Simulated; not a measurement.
Input:

Input:
```yaml
crystal:
  lattice:
    - [0.0, 3.0213333296, 3.0213333296]
    - [3.0213333296, 0.0, 3.0213333296]
    - [3.0213333296, 3.0213333296, 0.0]
  atoms:
    - { symbol: V, position: [0.25, 0.25, 0.25] }
    - { symbol: V, position: [0.75, 0.75, 0.75] }
    - { symbol: V, position: [0.5, 0.5, 0.5] }
    - { symbol: Mo, position: [0.0, 0.0, 0.0] }
kpoints:
  mp_grid: { grid: [12, 12, 12] }
  band_path:
    path:
      - [[0.0, 0.0, 0.0], [0.5, 0.0, 0.5], [0.625, 0.25, 0.625]]  # Γ-X-U
      - [[0.375, 0.375, 0.75], [0.0, 0.0, 0.0], [0.5, 0.5, 0.5], [0.5, 0.25, 0.75], [0.5, 0.0, 0.5]]  # K-Γ-L-W-X
    npoints: 18
hamiltonian:
  xc: r2scan
  pseudopotentials: { kind: paw }
scf:
  n_extra_bands: 8
  convergence: { dr2_threshold: 0.0000000001 }
  occupations: { method: gaussian, width: 0.1 }
checkpoint: { write: metal.run }
output:
  forces: true
  stress: true
  eigenvalues: true
  cutoff_correction: 700 eV
  dos:
    e_range: [-15.0, 12.0]
    de: 0.05
    nscf_kmesh: { grid: [18, 18, 18] }
    projected: { site_lists: { cell: [Mo, V] } }
```

Output (shortened):

```
Pseudopotential: V, paw, valence charge 13
Pseudopotential: Mo, paw, valence charge 14
Functional definition: r2SCAN
Crystal: 4 atoms, lattice volume = 55.160 Å³
Basis set: ecut = 500 eV, 1411 PW (Γ), exchange–correlation on 128×128×128 points (64 copies of the dense FFT grid, shifted against one another)
Bands: 35, of which v1, the nominal top of the filled ones, is band 27 counted from 1 (26 counted from 0)
Symmetry: 48 space group operations
Space group: Fm-3m (ITA 225), of the structure as read, at distance tolerance 3.8e-5 Å
k-points: 72 of 1728
SCF iter   1: F=—  HF=-13719.004362 eV  |F-HF|=—  |Δ(HF+E_count)|=         —  Δρ=1.96e-2  dr2=2.34e-1  dr2_τ=7.12e-2  ethr=1.77e-3  ⟨swp⟩=4.8  Hψ=8355  notcnv=0
preconditioner: auto → Kerker (q_TF=auto, 2.710 Å⁻¹)
SCF iter   2: F=—  HF=-13719.078749 eV  |F-HF|=—  |Δ(HF+E_count)|=   7.44e-2  Δρ=1.28e-2  dr2=1.21e-1  dr2_τ=1.55e-2  ethr=4.42e-4  ⟨swp⟩=2.2  Hψ=4908  notcnv=0  defer=209
SCF iter   3: F=—  HF=-13719.072342 eV  |F-HF|=—  |Δ(HF+E_count)|=   6.41e-3  Δρ=5.72e-3  dr2=2.00e-2  dr2_τ=9.19e-4  ethr=2.29e-4  ⟨swp⟩=2.0  Hψ=3362  notcnv=0  defer=209
SCF iter   4: F=—  HF=-13719.072253 eV  |F-HF|=—  |Δ(HF+E_count)|=   8.92e-5  Δρ=3.76e-3  dr2=8.25e-3  dr2_τ=4.83e-4  ethr=3.77e-5  ⟨swp⟩=2.0  Hψ=2873  notcnv=0  defer=209
SCF iter   5: F=—  HF=-13719.072559 eV  |F-HF|=—  |Δ(HF+E_count)|=   3.06e-4  Δρ=1.91e-3  dr2=1.68e-3  dr2_τ=1.10e-4  ethr=1.56e-5  ⟨swp⟩=1.1  Hψ=2321  notcnv=0  defer=209
SCF iter   6: F=—  HF=-13719.072963 eV  |F-HF|=—  |Δ(HF+E_count)|=   4.03e-4  Δρ=5.56e-4  dr2=1.47e-4  dr2_τ=4.95e-6  ethr=3.17e-6  ⟨swp⟩=2.5  Hψ=3135  notcnv=0  defer=209
SCF iter   7: F=—  HF=-13719.073002 eV  |F-HF|=—  |Δ(HF+E_count)|=   3.97e-5  Δρ=1.28e-4  dr2=1.21e-5  dr2_τ=2.84e-7  ethr=2.77e-7  ⟨swp⟩=2.6  Hψ=3197  notcnv=0  defer=209
SCF iter   8: F=—  HF=-13719.073009 eV  |F-HF|=—  |Δ(HF+E_count)|=   6.70e-6  Δρ=1.36e-5  dr2=8.11e-8  dr2_τ=4.74e-9  ethr=2.29e-8  ⟨swp⟩=2.0  Hψ=2906  notcnv=0  defer=209
SCF iter  11: F=-13719.073007 eV  HF=-13719.073007 eV  |F-HF|=1.82e-11  |Δ(HF+E_count)|=  4.37e-11  Δρ=1.69e-7  dr2=2.52e-11  dr2_τ=2.05e-12  ethr=1.00e-12  ⟨swp⟩=6.9  Hψ=9708  notcnv=0
SCF 1 converged in 11 iterations: F = -13719.073007 eV  dr2 = 2.52e-11
NSCF: frozen V_eff on 110 k-points
NSCF: frozen V_eff on 195 k-points
SCF converged after 11 iterations
Free energy (F): -13719.073007 eV
Harris-Foulkes:  -13719.073007 eV  (|F-HF|=1.82e-11)
Internal energy: -13719.044545 eV  (E = F + TS)
E sigma→0 (E₀):  -13719.058776 eV
Entropy (-TS):   -0.028461 eV (-7.115 meV/atom)
Estimated correction to a cutoff of 700 eV: -0.007428 eV
Fermi energy:    17.884193 eV
--- Per-component energies (eV) ---
  E_band       = -526.571233
  E_kinetic    = 1451.516496
  E_local      = -3413.928629  (includes V_loc(G=0)·N_el)
  E_nonlocal   = 5.391064
  E_hartree    = 1472.786453
  E_xc         = -559.424783
  E_vxc        = -811.085730  (∫ρ·V_xc dr)
  E_paw        = -6580.966733  (= ΣΔE_a)
  E_vpaw       = -758.293606  (= ΣTr[D̂ρ^β])
  E_aug_tail   = 0.000556  (compensation charges beyond the density's cutoff)
  E_vtau       = 54.255671  (kinetic-family band-sum trace: ∫τ·v_τ [+ j·A + Jᵃ·Aᵃ] dr)
  E_ewald      = -6093.400423
  E_core_change = -1.018546  (= ΣΔE_core)
  E_smearing   = -0.028461  (= −TS)
  E_closure    = 0.000000  (closes the sum)
  Σ components = -13719.073007   (vs F -13719.073007, Δ=0.00e0)
  [band-id]    e_kinetic+e_local+e_nonlocal+2·e_hartree+e_vxc+e_vpaw+e_augmentation_tail+e_vtau = -526.571274   (vs E_band -526.571233, Δ=-4.07e-5)
--- Forces (eV/Å), atoms counted from 1 ---
  atom   1  V      0.00000000     0.00000000     0.00000000
  atom   2  V      0.00000000     0.00000000     0.00000000
  atom   3  V      0.00000000     0.00000000     0.00000000
  atom   4  Mo     0.00000000     0.00000000     0.00000000
  max |Σ_I F_I| component: 3.47e-18 eV/Å
--- Stress (GPa, compression-positive) ---
        0.000302       0.000000       0.000000
        0.000000       0.000302       0.000000
        0.000000       0.000000       0.000302
  P = ⅓ Tr σ = 0.0003 GPa (0.003 kbar)
--- Band table (eV; the first three rows and the last of 72) ---
  k-point 0: bands = ["-48.4147", "-48.2589", "-48.1884", "-44.1206", "-21.1913", "-21.1913", "-21.1913", "-21.0773", "-21.0773", "-21.0773", "-20.7899", "-20.7899", "-20.7899", "-17.5014", "-17.5014", "-17.5014", "10.8177", "14.1597", "14.1597", "15.8533", …
  k-point 1: bands = ["-48.4113", "-48.2597", "-48.1908", "-44.1211", "-21.2026", "-21.1987", "-21.1987", "-21.0731", "-21.0731", "-21.0652", "-20.7897", "-20.7872", "-20.7872", "-17.5031", "-17.5007", "-17.5007", "10.9333", "14.2258", "14.2258", "15.7502", …
  k-point 2: bands = ["-48.4014", "-48.2620", "-48.1977", "-44.1224", "-21.2283", "-21.2163", "-21.2163", "-21.0646", "-21.0646", "-21.0309", "-20.7963", "-20.7798", "-20.7798", "-17.5071", "-17.4987", "-17.4987", "11.2704", "14.4178", "14.4178", "15.5562", …
  k-point 71: bands = ["-48.2930", "-48.2820", "-48.2820", "-44.1300", "-21.3606", "-21.2552", "-21.2552", "-21.1553", "-20.9213", "-20.9203", "-20.7961", "-20.7961", "-20.7394", "-17.5045", "-17.5045", "-17.4718", "14.1539", "14.4638", "14.4638", "14.9167", …
```

Cost: around 30 core-seconds (rough) on shared cores.

The workflow started from a Materials Project entry (that database holds measured and hypothetical structures alike); the Crystallography Open Database copy checked does not list it. With V and Mo taken as one species the cell has the higher symmetry Im-3m, so it may be an ordered model of a mixed-site phase. Its standing as an ambient phase is unchecked. Symmetry was held in the r²SCAN relaxation; its stability against distortions is not shown here. The run is not spin-polarised. Spin–orbit coupling is left out wherever it is not named.

Potentials: the later of the program's two PAW sets.

The program is a plane-wave DFT code.
